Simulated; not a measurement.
CaO (rock salt, Fm-3m) under volume change, plane-wave PAW PBEsol, scaled uniformly.

| V (Å³/atom) | E − E(relaxed) (meV/atom) | P (GPa) | gap on the k-mesh (eV) |
|---|---|---|---|
| 12.320 | 46.8 | 13.40 | 3.47 |
| 12.726 | 19.6 | 8.18 | 3.50 |
| 13.132 | 4.6 | 3.76 | 3.52 |
| 13.539 | 0.0 | -0.01 | 3.54 |
| 13.945 | 4.2 | -3.21 | 3.56 |
| 14.351 | 15.8 | -5.93 | 3.57 |
| 14.757 | 33.9 | -8.24 | 3.57 |

**Question.** What does a third-order Birch–Murnaghan fit give for V₀, B₀ and B′?

**Answer.** V₀ = 13.54 Å³/atom, B₀ = 116 GPa, B′ = 4.4.

**Question.** How does the gap respond to pressure near equilibrium?

**Answer.** dE_g/d ln V ≈ 0.5 eV, so dE_g/dP = −(dE_g/d ln V)/B₀ ≈ -4.7 meV/GPa (for the gap sampled on this mesh).

Symmetry was held in the PBEsol relaxation. The volume moved by -56 % from the start of the relaxation.

Potentials: the earlier of the program's two PAW sets. The files were generated under PBE; for other functionals the program regenerates the frozen cores, and for LDA and PBEsol the local potential too.
